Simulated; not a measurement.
SnS in space group Cmcm (No. 63; Sn on 4c, S on 4c), the unnamed program at the LDA level (PAW), all energies at zero smearing, with the estimated change up to a 700 eV cutoff added, with one set of potentials and settings (totals compare only within such a set). Cell of 4 atoms (2 Sn, 2 S): -13499.499 eV.

| element | reference phase | E (eV/atom) |
|---|---|---|
| Sn | I4_1/amd, 2 atoms in the cell | -5879.5359 |
| S | Fddd, 32 atoms in the cell | -869.4931 |

Formation energy per atom, worked out: (-13499.499 − 2×(-5879.5359) − 2×(-869.4931))/4 = -0.360 eV/atom (-35 kJ per mol of atoms), at 0 K, without zero-point energy or fitted corrections.

The workflow started from a Materials Project entry (that database holds measured and hypothetical structures alike); the Crystallography Open Database files this formula in space group No. 63, but the cells were not matched. It is not the phase usual at ambient conditions (space group No. 62). Symmetry was held in the LDA relaxation; its stability against distortions is not shown here. A crystal of weakly bound layers computed without a dispersion correction: the cell and the soft elastic constants depend strongly on that. The references are the lowest solids computed at this level, not always the standard phases. Spin–orbit coupling is left out wherever it is not named.

Potentials: the later of the program's two PAW sets.
